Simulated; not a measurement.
Input:

SiRu:
```
SiRu
1.0
    4.70638     0.00000     0.00000
    0.00000     4.70638     0.00000
    0.00000     0.00000     4.70638
Si Ru
4 4
Cartesian
  0.76436   1.58883   3.11755
  1.58883   3.11755   0.76436
  3.11755   0.76436   1.58883
  3.94203   3.94203   3.94203
  4.09708   2.96249   1.74389
  2.96249   1.74389   4.09708
  1.74389   4.09708   2.96249
  0.60930   0.60930   0.60930
```

This is the r²SCAN-relaxed structure. Tensor components refer to the Cartesian frame of this cell.

Problem. All from r²SCAN in a plane-wave PAW code, unless another level is named. Predict the band gap.

Solution. 0.29 eV (indirect).

Problem. Next, the electron effective mass?

Solution. 0.37, 7.8, 13 mₑ (principal values).

Problem. Next, the gap with spin–orbit coupling?

Solution. 0.22 eV.

Problem. Predict the valence-band maximum.

Solution. on the Γ–X line, 47 % of the way from Γ.

Problem. And the weight of the valence-edge state by species (Voronoi cells)?

Solution. Ru 75 %, Si 25 %.

Problem. Next, the conduction-band minimum?

Solution. off the standard path, at k = (0.000, 0.208, 0.315).

Space group P2_13. Symmetry was held in the r²SCAN relaxation. The run is not spin-polarised. Scalar-relativistic: spin–orbit coupling is off unless named, which matters more the heavier the elements.

Potentials: the earlier of the program's two PAW sets.
